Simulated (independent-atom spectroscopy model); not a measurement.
**X-ray fluorescence of Pr₂Se₂O**

Material: Pr₂Se₂O, density 6.304 g/cm³ (from a DFT-relaxed cell). Calculated with the Sherman equation for a thick sample under monochromatic light: primary fluorescence only, ideal detector. Only a fixed set of main lines is modelled (Kα, Kβ; from Sc Lℓ, Lη, Lα, Lβ1-4,6,15, Lγ1-3; from Gd Mα and Mβ, which are rough), and Siegbahn partners within 80 eV are merged at their weighted mean. Lines under 1 keV or 0.3 % are left out.

Input settings:

```yaml
task: "xrf"
elements: ["Pr", "Se", "O"]
counts: [2, 2, 1]
density: 6.304   # g/cm^3
photon_energy: 22.163   # keV
incidence_angle: 90   # deg
take_off_angle: 30   # deg
```

Conditions: 22.163 keV photons, incidence 90°, take-off 30° from the surface.

| energy (keV) | assignment | relative intensity | depth (μm) |
| --- | --- | --- | --- |
| 5.031 | Pr Lα1,2 | 4.9 | 2.7 |
| 5.489 | Pr Lβ1 | 3.6 | 3.4 |
| 5.497 | Pr Lβ4 | 0.86 | 3.4 |
| 5.593 | Pr Lβ3 | 1.4 | 3.5 |
| 5.851 | Pr Lβ2,15 | 1.2 | 3.9 |
| 6.327 | Pr Lγ1 | 0.42 | 2.3 |
| 6.610 | Pr Lγ2,3 | 0.30 | 2.0 |
| 11.208 | Se Kα1,2 | 100.0 | 6.2 |
| 12.494 | Se Kβ1,3 | 19.3 | 8.0 |
| 12.652 | Se Kβ2 | 1.1 | 8.2 |

The depth is the 1/e sampling depth of each line in this geometry.

No peak is listed for O: its lines are not excited, lie outside the range or fall under the cut.
